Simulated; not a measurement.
Input file for the unnamed code:

Unnamed-code input:
```yaml
crystal:
  lattice:
    - [0.0, 3.784857021, 3.784857021]
    - [3.784857021, 0.0, 3.784857021]
    - [3.784857021, 3.784857021, 0.0]
  atoms:
    - { symbol: Cs, position: [0.0, 0.0, 0.0] }
kpoints:
  mp_grid: { grid: [9, 9, 9] }
  band_path:
    path:
      - [[0.0, 0.0, 0.0], [0.5, 0.0, 0.5], [0.625, 0.25, 0.625]]  # Γ-X-U
      - [[0.375, 0.375, 0.75], [0.0, 0.0, 0.0], [0.5, 0.5, 0.5], [0.5, 0.25, 0.75], [0.5, 0.0, 0.5]]  # K-Γ-L-W-X
    npoints: 18
basis: { xc_grid: 2 }
hamiltonian:
  xc: pbesol
  pseudopotentials: { kind: paw }
scf:
  n_extra_bands: 8
  convergence: { dr2_threshold: 0.0000000001 }
  occupations: { method: gaussian, width: 0.1 }
checkpoint: { write: metal.run }
output:
  forces: true
  stress: true
  eigenvalues: true
  cutoff_correction: 700 eV
  dos:
    e_range: [-15.0, 12.0]
    de: 0.05
    nscf_kmesh: { grid: [14, 14, 14] }
    projected: { site_lists: { cell: [Cs] } }
```

Output (shortened):

```
Pseudopotentials: kind: paw
Pseudopotential: Cs, paw, valence charge 9
Functional definition: PBEsol
Crystal: 1 atoms, lattice volume = 108.437 Å³
Basis set: ecut = 420 eV, 2109 PW (Γ), exchange–correlation on 72×72×72 points (8 copies of the dense FFT grid, shifted against one another)
Bands: 13, of which v1, the nominal top of the filled ones, is band 5 counted from 1 (4 counted from 0)
Symmetry: 48 space group operations
Space group: Fm-3m (ITA 225), of the structure as read, at distance tolerance 4.8e-5 Å
k-points: 35 of 729
PAW frozen core: Cs, regenerated for the run's functional, and the local potential with it
Initial wavefunctions: pseudopotential atomic-orbital guess
Eigensolver: davidson
Functional: x = pbesol(κ = 0.804, μ = 0.12345679012345678), c = pbesol(β = 0.046)
SCF iter   1: F=—  HF=-5585.798989 eV  |F-HF|=—  |Δ(HF+E_count)|=         —  Δρ=5.03e-4  dr2=1.40e-4  ethr=1.77e-3  ⟨swp⟩=6.3  Hψ=3451  notcnv=0  defer=1
all-band conjugate gradients solve this SCF's bands
preconditioner: auto → Kerker (q_TF=auto, 1.802 Å⁻¹)
SCF iter   2: F=—  HF=-5585.799520 eV  |F-HF|=—  |Δ(HF+E_count)|=   5.31e-4  Δρ=2.97e-4  dr2=4.99e-5  ethr=1.56e-6  ⟨swp⟩=2.3  Hψ=912  notcnv=0  defer=1
SCF iter   3: F=—  HF=-5585.799606 eV  |F-HF|=—  |Δ(HF+E_count)|=   8.66e-5  Δρ=5.29e-5  dr2=4.15e-6  ethr=5.54e-7  ⟨swp⟩=2.0  Hψ=517  notcnv=0  defer=1
SCF iter   4: F=—  HF=-5585.799607 eV  |F-HF|=—  |Δ(HF+E_count)|=   8.39e-7  Δρ=2.32e-5  dr2=1.34e-6  ethr=4.61e-8  ⟨swp⟩=2.0  Hψ=517  notcnv=0  defer=1
SCF iter   5: F=—  HF=-5585.799608 eV  |F-HF|=—  |Δ(HF+E_count)|=   9.25e-7  Δρ=7.85e-6  dr2=1.50e-7  ethr=1.49e-8  ⟨swp⟩=2.6  Hψ=487  notcnv=0  defer=1
SCF iter   6: F=—  HF=-5585.799608 eV  |F-HF|=—  |Δ(HF+E_count)|=   6.15e-8  Δρ=2.93e-6  dr2=1.84e-8  ethr=1.67e-9  ⟨swp⟩=2.0  Hψ=458  notcnv=0  defer=1
SCF iter   7: F=—  HF=-5585.799608 eV  |F-HF|=—  |Δ(HF+E_count)|=  1.09e-11  Δρ=1.13e-6  dr2=2.80e-9  ethr=2.04e-10  ⟨swp⟩=2.5  Hψ=518  notcnv=0  defer=1
SCF iter   8: F=—  HF=-5585.799608 eV  |F-HF|=—  |Δ(HF+E_count)|=  2.65e-10  Δρ=5.63e-7  dr2=6.74e-10  ethr=3.12e-11  ⟨swp⟩=1.9  Hψ=461  notcnv=0  defer=1
SCF iter   9: F=-5585.799608 eV  HF=-5585.799608 eV  |F-HF|=4.55e-12  |Δ(HF+E_count)|=  1.52e-10  Δρ=3.72e-8  dr2=3.19e-12  ethr=1.11e-12  ⟨swp⟩=8.0  Hψ=2332  notcnv=0
SCF 1 converged in 9 iterations: F = -5585.799608 eV  dr2 = 3.19e-12
NSCF: frozen V_eff on 110 k-points
NSCF: frozen V_eff on 104 k-points
SCF converged after 9 iterations
Free energy (F): -5585.799608 eV
Harris-Foulkes:  -5585.799608 eV  (|F-HF|=4.55e-12)
Internal energy: -5585.793963 eV  (E = F + TS)
E sigma→0 (E₀):  -5585.796785 eV
Entropy (-TS):   -0.005646 eV (-5.646 meV/atom)
Estimated correction to a cutoff of 700 eV: -0.000123 eV
Fermi energy:    2.434112 eV
--- Per-component energies (eV) ---
  E_band       = -90.141979
  E_kinetic    = 140.965268
  E_local      = -383.905920  (includes V_loc(G=0)·N_el)
  E_nonlocal   = 31.302670
  E_hartree    = 133.817210
  E_xc         = -171.307378
  E_vxc        = -124.283150  (∫ρ·V_xc dr)
  E_paw        = -4983.583190  (= ΣΔE_a)
  E_vpaw       = -21.855237  (= ΣTr[D̂ρ^β])
  E_aug_tail   = -0.000001  (compensation charges beyond the density's cutoff)
  E_ewald      = -353.226782
  E_core_change = 0.144160  (= ΣΔE_core)
  E_smearing   = -0.005646  (= −TS)
  E_closure    =  0.000000  (closes the sum)
  Σ components = -5585.799608   (vs F -5585.799608, Δ=0.00e0)
  [band-id]    e_kinetic+e_local+e_nonlocal+2·e_hartree+e_vxc+e_vpaw+e_augmentation_tail = -90.141949   (vs E_band -90.141979, Δ=3.02e-5)
--- Forces (eV/Å), atoms counted from 1 ---
  atom   1  Cs     0.00000000     0.00000000     0.00000000
  max |Σ_I F_I| component: 0.0 eV/Å
--- Stress (GPa, compression-positive) ---
        0.000165       0.000000       0.000000
        0.000000       0.000165       0.000000
        0.000000       0.000000       0.000165
  P = ⅓ Tr σ = 0.0002 GPa (0.002 kbar)
  The stress holds the Pulay correction. Without it, at fixed plane waves, as pw.x and ABINIT print it: P =  0.0000 GPa
  The stress includes an estimate of the error left by incomplete SCF convergence (largest component  0.0000 GPa; it does not cover the PAW one-centre terms).
--- Band table (eV; the first three rows and the last of 35) ---
  k-point 0: bands = ["-21.4118", "-8.1190", "-8.1190", "-8.1190", "0.6553", "4.8892", "4.8892", "4.8892", "6.0451", "6.0451", "7.2146", "8.5395", "8.5395"]
  k-point 1: bands = ["-21.4109", "-8.1394", "-8.1217", "-8.1217", "0.7921", "4.6357", "4.9496", "4.9496", "5.9253", "5.9253", "7.5646", "8.0828", "8.8819"]
  k-point 2: bands = ["-21.4085", "-8.1900", "-8.1284", "-8.1284", "1.1757", "4.1582", "4.9974", "4.9974", "5.8814", "5.8814", "7.2883", "8.6255", "9.6935"]
  k-point 34: bands = ["-21.4013", "-8.2388", "-8.2177", "-8.1769", "3.0720", "3.6006", "3.6024", "4.7550", "6.6618", "6.6682", "7.4069", "7.4910", "8.8448"]
  band table: 13 of 13 bands, residual norms ≤ 1.0e-3 eV
```

Cost: very roughly 13 core-seconds on shared cores.

The workflow started from a Materials Project entry (that database holds measured and hypothetical structures alike); the Crystallography Open Database files this formula in space group No. 225, but the cells were not matched. It is not the phase usual at ambient conditions (space group No. 229). Symmetry was held in the PBEsol relaxation; its stability against distortions is not shown here. Scalar-relativistic: spin–orbit coupling is off unless named, which matters more the heavier the elements.

Potentials: the later of the program's two PAW sets.

The unnamed code is a plane-wave DFT program.
